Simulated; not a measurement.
Phonons of a relaxed structure of AlRu by density-functional perturbation theory (low response-accuracy setting, no LO–TO term) at Γ and zone-boundary points with q components 0 or ½ of the primitive reciprocal vectors. The numbers are results of r2SCAN (plane waves to 500 eV, PAW, scalar-relativistic), not measurements. Γ-centred k-mesh 12×12×12, Fermi–Dirac smearing 0.05 eV. The values are rounded to 5 cm⁻¹; in metals and narrow-gap cells they move by 10 % and more with mesh and smearing.

```yaml
crystal:
  lattice:
    - [2.98253, 0.00000, 0.00000]
    - [0.00000, 2.98253, 0.00000]
    - [0.00000, 0.00000, 2.98253]
  atoms:
    - { symbol: Al, position: [0.50000, 0.50000, 0.50000] }
    - { symbol: Ru, position: [0.00000, 0.00000, 0.00000] }
```

Space group Pm-3m (No. 221), CsCl type.

```tsv
q	wavenumbers (cm⁻¹; i marks imaginary)
Γ	0 (×3), 325 (×3)
X (½, 0, 0)	165 (×2), 220, 295 (×2), 345
M (½, ½, 0)	120 (×2), 200, 285, 360 (×2)
R (½, ½, ½)	210 (×3), 350 (×3)
```

No instability shows at these points (nothing beyond 15i cm⁻¹, the threshold used here). Other wavevectors were not sampled, so this does not prove stability.

No spin polarisation in the result.
